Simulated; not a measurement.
Relaxed HgS (zinc blende):

```yaml
crystal:
  lattice:
    - [0.00000, 2.96417, 2.96417]
    - [2.96417, 0.00000, 2.96417]
    - [2.96417, 2.96417, 0.00000]
  atoms:
    - { symbol: S, position: [0.75000, 0.75000, 0.75000] }
    - { symbol: Hg, position: [0.00000, 0.00000, 0.00000] }
```

In this cell atom 2 (Hg, nearest neighbour S at 2.567 Å; its periodic images, 4.2 Å or more away, move with it) is moved by s along Cartesian x, unit vector (1.000, 0.000, 0.000); all other atoms and the cell stay fixed.

Calculation: r2SCAN (plane waves to 500 eV, PAW, scalar-relativistic). k mesh 8×8×8 (Γ-centred), Fermi-Dirac smearing 0.05 eV. Energies are smeared free energies. Compression counts positive. With partly filled bands, energies and forces of such displacements shift with the k mesh and the smearing. F∥ is the force on the atom along that direction. At this level the bands of HgS touch or barely overlap. HgS was relaxed with its symmetry unable to fall. Spin-orbit coupling is left out, though Hg is heavy. The zero of ΔE is the undisplaced structure.

```tsv
s (Å)	ΔE (eV/cell)	F∥ (eV/Å)	P (GPa)
-0.770	0.671	1.806	9.5
-0.616	0.427	1.373	6.5
-0.462	0.244	1.008	3.9
-0.308	0.113	0.701	1.8
-0.154	0.029	0.376	0.5
0.000	0.000	0.000	0.0
0.154	0.029	-0.376	0.5
0.308	0.113	-0.701	1.8
0.462	0.244	-1.008	3.9
0.616	0.427	-1.373	6.5
0.770	0.671	-1.806	9.5
```

Summary:

The energy at s = 0.770 Å comes out as 671 meV/cell, the force along the line at s = -0.770 Å is 1.81 eV/Å and the force constant k = d²E/ds² at s = 0 (finite differences) is 2.49 eV/Å². The zone-centre optical wavenumber from k is 157 cm⁻¹. Symmetry of the curve: even: the same for both signs. Shape of the curve: a single well with its minimum at or next to zero displacement. Harmonic estimate at the end of the scan: ½ks² = 739 meV/cell against the computed 671 meV/cell, so the well is softer than harmonic there.

(A displaced cell: forces are minus the slopes of the energy, force constants its curvatures, and phonons follow from these.)
